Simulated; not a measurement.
Stress against strain in YTe

```xyz
2
Lattice="0.0000 3.0475 3.0475 3.0475 0.0000 3.0475 3.0475 3.0475 0.0000" Properties=species:S:1:pos:R:3 pbc="T T T"
Y     0.0000    0.0000    0.0000
Te    3.0475    3.0475    3.0475
```

Atom numbers follow the list: Y1, Te2.

Conventional cell: a = 6.095 Å, b = 6.095 Å, c = 6.095 Å, α = 90.00°, β = 90.00°, γ = 90.00°. Around Y (atom 1) lie 6 Te at 3.05 Å. Te (atom 2) is surrounded by 6 Y at 3.05 Å.

The cell is COD entry 9008769, as deposited and not checked against the literature; nothing was relaxed.

Spin polarisation is left out, and whether a magnetic state lies lower isn't shown here.

Spin–orbit coupling is left out, though it moves levels of the heavy atoms by tenths of an eV or more.

The calculation used DFT, PBEsol, all-electron LAPW, scalar-relativistic.

Settings: a Γ-centred 12×12×12 k mesh, Fermi–Dirac smearing of 0.05 eV, basis error target 0.5 meV/atom, no spin polarisation.

The strain is applied along the Cartesian axes of the cell as listed (the other components stay zero). Fractional coordinates are held (clamped ions).

σ is the change of stress from the unstrained cell, whose pressure is -0.50 GPa (positive in compression); in σ tension is positive, so slopes are stress–strain coefficients at that pressure. In a metal the k mesh adds noise.

Only quantities that a quadratic follows smoothly over the whole series are listed; rougher ones are left out.

| εxx = εyy | σzz (GPa) | σxx (GPa) |
| --- | --- | --- |
| -0.0200 | -0.46 | -4.32 |
| -0.0100 | -0.23 | -2.02 |
| 0.0000 | 0.00 | 0.00 |
| 0.0200 | 0.48 | 3.28 |

Question: Fit the series and read off the stiffness at zero strain.

Answer: Least-squares fits y = p0 + p1 x + p2 x² to the rows give σzz (GPa): p1 = 23.5, p2 = 23; σxx (GPa): p1 = 190, p2 = -1300. So 2 C12 = 23 GPa and C11 + C12 = 190 GPa.

Question: One run, at εxx = εyy = 0.0100, is withheld. Predict its row.

Answer: The fits give 0.24, 1.77; the run gave 0.23, 1.76.

Time and hardware: 5 timed runs behind this (inputs of 2 atoms) took 24 to 29 s of wall time each (median 25 s), on one thread of Intel Xeon 6975P-C (Granite Rapids) or Intel Xeon Platinum 8488C (Sapphire Rapids). Launch command: `dft run input.yaml --threads 1 --pin off --max-ram 3072MiB --backend cpu --events-out ev --progress --plain --runs-dir out`. The hosts were shared, and the program was a development build.
